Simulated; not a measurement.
The start is a generated trial cell of SiRu in the AFLOW prototype AB_oC8_65_j_g (as in VIr). The structure is fully relaxed (lattice and positions, P = 0) with PBEsol (plane waves to 420 eV, PAW, scalar-relativistic). First-step values are on the input's coarse k-mesh.

Input (later rounds restart from its end on a renewed k-mesh):
Input:
```yaml
crystal:
  lattice:
    - [3.0757694, -3.4801371, 0]
    - [3.0757694, 3.4801371, 0]
    - [0, 0, 2.8805397]
  atoms:
    - { symbol: Ru, position: [0.78, 0.22, 0.5] }
    - { symbol: Ru, position: [0.22, 0.78, 0.5] }
    - { symbol: Si, position: [0.28, 0.28, 0] }
    - { symbol: Si, position: [0.72, 0.72, 0] }
basis: { ecutwfc: 420, ecutrho_ratio: 4, xc_grid: 2, fft_grid_basis: typed }
kpoints: { mp_grid: { grid: [5, 5, 8] } }
hamiltonian:
  xc: pbesol
  dispersion: none
  pseudopotentials: { kind: paw }
scf: { occupations: { method: fermi_dirac, width: 0.05 } }
relax: { f_tol: 0.01, max_steps: 100, cell: { stress_tol: 0.02 } }
output: { forces: true, stress: true }
```

### Question
What pressure does the first self-consistent step give?

### Answer
-34 GPa (negative: the cell is under tension).

### Question
How does the volume per atom move from start to end?

### Answer
-20.1 %, from 15.42 to 12.32 Å³/atom.

### Question
How do the shortest distances between atoms change?

### Answer
The closest pairs of elements (up to four, under 3.6 Å), start → end: Ru–Si 2.72 → 2.52 Å; Si–Si 2.71 → 2.91 Å; Ru–Ru 2.88 → 2.91 Å.

### Question
Is the relaxed structure metallic? Give its gap.

### Answer
Zero (metallic).

### Question
Write out the relaxed structure.

### Answer

Space group Pm-3m (No. 221); a = b = c = 2.910 Å, α = β = γ = 90.00°

```
atom  site  symmetry       x       y       z
----  ----  --------  ------  ------  ------
Ru      1b      m-3m  0.5000  0.5000  0.5000
Si      1a      m-3m  0.0000  0.0000  0.0000
```

Final values are on a 16×16×16 k-mesh of the relaxed cell. No spin polarisation in the result.

The run could not lose the symmetry of its start.

The first start was generated by placing the elements on the sites of a structure type. Materials Project lists a structure of SiRu in the same space group, Pm-3m (No. 221); the sites were not compared with it, nor with measured phases.
